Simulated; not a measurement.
Li$_{2}$S (anti-fluorite, Fm-3m), PBEsol in a plane-wave PAW code: ε∞ = 3.96, cell volume 45.20 Å³. Infrared-active transverse modes:

```
ω_TO (cm⁻¹)  oscillator strength S_xx (e²/amu)
-----------  ---------------------------------
335.0                                   0.3601
```

Problem. Compute the static dielectric constant.

Solution. Each mode adds (4.921e7/V) S/ω²: 3.49. So ε0 = 7.45.

Problem. What LO frequency does the Lyddane–Sachs–Teller relation give?

Solution. ω_LO = ω_TO √(ε0/ε∞) = 460 cm⁻¹.

The PBEsol relaxation kept the symmetry of its start; of distortions, only those at the zone centre were tested.

Potentials: the later of the program's two PAW sets.
